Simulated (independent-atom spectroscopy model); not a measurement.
X-ray fluorescence of CoNi₂O₄

Material: CoNi₂O₄, density 5.955 g/cm³ (from a DFT-relaxed cell). Simulated primary fluorescence of a thick homogeneous sample (Sherman equation, xraylib cascade cross sections); no secondary enhancement or detector response. Only a fixed set of main lines is modelled (Kα, Kβ; from Sc Lℓ, Lη, Lα, Lβ1-4,6,15, Lγ1-3; from Gd Mα and Mβ, which are rough), and Siegbahn partners within 80 eV are merged at their weighted mean. Lines under 1 keV or 0.3 % are left out.

Conditions: 8.048 keV photons, incidence 45°, take-off 45° from the surface.

```
energy (keV)  assignment  relative intensity  depth (μm)
       6.925    Co Kα1,2               100.0         7.4
       7.649    Co Kβ1,3                14.7         8.0
```

The depth is the 1/e sampling depth of each line in this geometry.

No peak is listed for Ni, O: its lines are not excited, lie outside the range or fall under the cut.
